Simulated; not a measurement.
Al2HgSe4:
Space group I-4 (No. 82); a = b = 5.7297 Å, c = 10.7749 Å, α = β = γ = 90.00°

```csv
atom,site,symmetry,x,y,z
Al,2d,-4..,0.5000,0.0000,0.2500
Al,2b,-4..,0.0000,0.0000,0.5000
Hg,2a,-4..,0.0000,0.0000,0.0000
Se,8g,1,0.2608,0.2772,0.1401
```
(The calculation used a cell of 7 atoms; values per cell refer to that cell.)

Relaxed at zero pressure with PBEsol in a plane-wave PAW code.

### Question
The volume is raised by 3 % and shape and atoms relax at that volume. What pressure results, and how do the axes share the change?

### Answer
-1.0 GPa; a 1.0 %, b 1.0 %, c 0.9 %; the energy rises by 2 meV/atom.

### Question
The gap sampled on the k-mesh is 1.47 eV before. And after?

### Answer
1.43 eV.

### Question
Give the new structure.

### Answer

Space group I-4 (No. 82); a = 5.789 Å, b = 5.789 Å, c = 10.873 Å, α = 90.00°, β = 90.00°, γ = 90.00°

| atom | site | symmetry | x | y | z |
|---|---|---|---|---|---|
| Al | 2d | -4.. | 0.5000 | 0.0000 | 0.2500 |
| Al | 2b | -4.. | 0.0000 | 0.0000 | 0.5000 |
| Hg | 2a | -4.. | 0.0000 | 0.0000 | 0.0000 |
| Se | 8g | 1 | 0.2646 | 0.2737 | 0.1385 |

The phase is kept; no other phase was compared at this pressure.

The workflow started from a Materials Project entry (that database holds measured and hypothetical structures alike); the Crystallography Open Database files this formula in space group No. 82, but the cells were not matched. Whether it is the stable phase at ambient conditions was not checked. Symmetry was held in the PBEsol relaxation; its stability against distortions is not shown here. Spin–orbit coupling is left out wherever it is not named.

Potentials: the later of the program's two PAW sets.
